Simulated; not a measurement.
Ti2FNO:
```yaml
crystal:
  lattice:
    - [2.98029, 0.00000, 0.00000]
    - [-1.49015, 2.58101, 0.00000]
    - [0.00000, 0.00000, 35.00000]
  atoms:
    - { symbol: O, position: [0.00000, 0.00000, 0.43465] }
    - { symbol: Ti, position: [0.33333, 0.66667, 0.46135] }
    - { symbol: N, position: [0.66667, 0.33333, 0.49742] }
    - { symbol: Ti, position: [0.00000, 0.00000, 0.52961] }
    - { symbol: F, position: [0.33333, 0.66667, 0.56535] }
```
Free-standing layer in the xy plane with vacuum along z and no interaction between images.

Relaxed with r²SCAN+D4.

Problem. Tabulate the total density of states from the unnamed program at the r²SCAN+D4 level (PAW).

Solution. States/eV per cell of 5 atoms, means over 0.25 eV bins, energy of the bin centre from the Fermi level.

```
E (eV)  total
------  -----
-7.85    4.59
-7.60    4.29
-7.35    0.37
-7.10    2.30
-6.85    2.73
-6.60    1.84
-6.35    4.73
-6.10    4.60
-5.85    2.51
-5.60    7.16
-5.35    2.01
-5.10    2.65
-4.85    0.40
-4.60    3.32
-4.35    4.28
-4.10    5.36
-3.85    2.40
-3.60    1.34
-3.35    0.00
-3.10    0.00
-2.85    0.00
-2.60    0.00
-2.35    0.00
-2.10    0.00
-1.85    0.00
-1.60    0.00
-1.35    0.00
-1.10    0.83
-0.85    1.71
-0.60    1.75
-0.35    2.15
-0.10    1.71
0.15     2.06
0.40     1.90
0.65     2.04
0.90     1.68
1.15     4.27
1.40     7.45
1.65     5.74
1.90     4.40
2.15    10.32
2.40     1.24
2.65     3.19
2.90     4.55
3.15     1.64
3.40     2.83
3.65     2.47
3.90     0.64
4.15     3.87
```

Space group P3m1 (Janus MXene-type). The layer was typed in or built on a layer type; whether it exists free-standing was not checked. Symmetry was held in the r²SCAN+D4 relaxation; whether a distortion lowers the energy is not shown. The run is not spin-polarised. Without spin polarisation and U, an open-shell compound can come out a false metal.

Potentials: the later of the program's two PAW sets.
